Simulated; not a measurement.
## Trial structures of BI₃

BI₃ was placed in 7 structures, taken from a database of computed structures, borrowed from other compounds or built from prototypes, and relaxed with PBEsol and then r2SCAN+rVV10 in a plane-wave code, symmetry kept. Energies are static, from a final single point; gaps are the least over its mesh and special points. Computed values for non-magnetic cells; some structures come from databases, others from prototypes and may be hypothetical.

```tsv
start	ends in	volume (Å³/atom)	energy, r2SCAN+rVV10 (meV/atom)	gap, r2SCAN+rVV10 (eV)	shaken (PBEsol)
database cell P6_3/m (8 atoms)	P6_3/m	37.93	0	2.89	returns (8 atoms)
ReO3 type (No. 221)	Pm-3m	34.26	891	metal	falls 683 meV
TiPt3 type (No. 194)	P6_3/mmc	38.52	881	metal	not tested
AlCl3 type (No. 12)	Cmme	32.35	260	1.02	returns (8 atoms)
BiI3 type (No. 148)	R-3c	38.08	3	2.71	returns (8 atoms)
ReO3 type (No. 167)	R-3c	28.48	736	0.10	falls 603 meV
TiAl3 type (No. 139)	I4/mmm	34.93	1203	metal	not tested
```
Energies count from the lowest cell; the last column tells what a randomly displaced small cell does when relaxed without symmetry, which tests only the distortions that fit it.

The two lowest cells, from database cell P6_3/m (8 atoms) and BiI3 type (No. 148), differ by 3 meV an atom, too little for a functional to decide. With PBEsol some shaken cells land within 15 meV an atom of the lowest symmetric one. Other structures, not tried here, could lie lower.

The falls are PBEsol's, in meV an atom on the shaken cell's own mesh; a cell that falls isn't a minimum, and its place in the table may change once it distorts.

The cells in order of energy (the first three):
- database cell P6_3/m (8 atoms): P6_3/m, 37.93 Å³ an atom. B is surrounded by 3 I at 2.12 Å; I is surrounded by 1 B at 2.12 Å.
- BiI3 type (No. 148): R-3c, 38.08 Å³ an atom. Around B lie 3 I at 2.12 Å; around I lie 1 B at 2.12 Å.
- AlCl3 type (No. 12): Cmme, 32.35 Å³ an atom. B has 4 I at 2.26 Å; I has 4 I at 3.64 Å; I has 2 B at 2.26 Å and 3 I at 3.44–3.64 Å.

The lowest symmetric cell:
```
CELL_PARAMETERS angstrom
6.98284 0.00000 0.00000
-3.49142 6.04731 0.00000
0.00000 0.00000 7.18639
ATOMIC_POSITIONS crystal
B 0.33333 0.66667 0.25000
B 0.66667 0.33333 0.75000
I 0.03892 0.35449 0.25000
I 0.68443 0.03892 0.75000
I 0.35449 0.31557 0.75000
I 0.64551 0.68443 0.25000
I 0.31557 0.96108 0.25000
I 0.96108 0.64551 0.75000
```

Spin-orbit coupling is left out, which matters wherever the heavy atoms make up the band edges.

Wall times with 4 to 8 atoms in the input: r2SCAN+rVV10 single point (7 runs), 12 to 57 s each; PBEsol relaxation (12 runs), 11 s to 12 min each; r2SCAN+rVV10 relaxation (7 runs), 40 s to 4.6 min each. They ran on 2 to 4 threads of various AMD EPYC, Arm Neoverse and Intel Xeon processors. Launch command of the longest: `dft run input.yaml --threads 2 --pin off --max-ram 2211MiB --backend cpu --events-out ev --progress --plain --runs-dir out`. Each time covers all that its run computed. The hosts were shared with other jobs. The program was a development build.
